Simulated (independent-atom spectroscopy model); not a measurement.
## X-ray reflectivity of HfN / InP

Model calculation of the specular X-ray reflectivity by Parratt recursion with Névot-Croce roughness and Henke factors; no beam divergence or background; θ is the grazing angle of incidence, not 2θ. Photon energy 6930.3 eV; layers from the top.

```
layer  density (g/cm³)  thickness (nm)  roughness of its top (nm)
  HfN            13.07            1.77                       0.26
  InP             4.81       substrate                       0.51
```

(θ (°), log₁₀ R): (0.100, -0.02), (0.150, -0.03), (0.200, -0.05), (0.250, -0.07), (0.300, -0.11), (0.350, -0.29), (0.400, -0.64), (0.450, -0.86), (0.500, -1.03), (0.550, -1.17), (0.600, -1.29), (0.650, -1.40), (0.700, -1.49), (0.750, -1.59), (0.800, -1.67), (0.850, -1.76), (0.900, -1.84), (0.950, -1.92), (1.000, -1.99), (1.050, -2.07), (1.100, -2.14), (1.150, -2.21), (1.200, -2.28), (1.250, -2.36), (1.300, -2.43), (1.350, -2.50), (1.400, -2.57), (1.450, -2.64), (1.500, -2.72), (1.550, -2.79), (1.600, -2.86), (1.650, -2.94), (1.700, -3.01), (1.750, -3.08), (1.800, -3.16), (1.850, -3.24), (1.900, -3.31), (1.950, -3.39), (2.000, -3.47), (2.050, -3.55)

The reflectivity stays below one half from 0.4° on. Away from its ends the grid shows no minima deeper than 0.02 in log₁₀ R, and log₁₀ R is -3.5 at 2.05°.
